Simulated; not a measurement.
C₃H:
```xyz
8
Lattice="2.5158 0.0000 0.0000 -1.2579 2.1788 0.0000 0.0000 0.0000 40.0000" Properties=species:S:1:pos:R:3 pbc="T T F"
C      0.0000     0.0000    17.7111
C      0.0000     1.4525    18.1978
C      0.0000     1.4525    19.7443
C      1.2579     0.7263    20.2557
C      1.2579     0.7263    21.8022
C      0.0000     0.0000    22.2889
H      0.0000     0.0000    16.6088
H      0.0000     0.0000    23.3912
```
Free-standing layer in the xy plane with vacuum along z and no interaction between images.

In-plane strain on the r²SCAN+D4-relaxed layer, atoms relaxed; DFT-r²SCAN+D4 with PAW potentials. Band edges on the k-mesh, from the upper vacuum level. Strained cells keep their symmetry and size, so buckling under compression is not allowed; words on stability below refer to the unstrained layer.

| strain x / y (%) | ΔE (meV/atom) | tension xx (N/m) | tension yy (N/m) | thickness (Å) | VBM (eV) | CBM (eV) |
|---|---|---|---|---|---|---|
| -4 / -4 | 61.7 | -39.46 | -39.46 | 6.81 | -3.43 | -0.76 |
| -2 / -2 | ___ | ___ | ___ | ___ | ___ | ___ |
| -1 / 0 | 1.7 | -7.86 | -0.57 | 6.79 | -3.77 | -0.59 |
| 0 / 0 | 0.0 | 0.00 | 0.00 | 6.78 | -3.85 | -0.56 |
| 1 / 0 | 1.6 | 7.36 | 0.54 | 6.78 | -3.85 | -0.54 |
| 2 / 2 | ___ | ___ | ___ | ___ | ___ | ___ |
| 4 / 4 | 50.5 | 26.96 | 26.96 | 6.76 | -4.10 | -0.41 |

Question: What belongs in the gaps?

Answer: 
- 2 / 2, ΔE (meV/atom): 13.3
- 2 / 2, tension xx (N/m): 14.83
- 2 / 2, tension yy (N/m): 14.83
- 2 / 2, thickness (Å): 6.77
- 2 / 2, VBM (eV): -3.99
- 2 / 2, CBM (eV): -0.48
- -2 / -2, ΔE (meV/atom): 14.7
- -2 / -2, tension xx (N/m): -17.95
- -2 / -2, tension yy (N/m): -17.95
- -2 / -2, thickness (Å): 6.80
- -2 / -2, VBM (eV): -3.67
- -2 / -2, CBM (eV): -0.66

Space group P-3m1 (diamond (111) sheet of 3 bilayers). The layer was typed in or built on a layer type; whether it exists free-standing was not checked. The cell was relaxed with r²SCAN+D4 under the symmetry of its start; whether a distortion lowers the energy is not shown.

Potentials: the later of the program's two PAW sets.
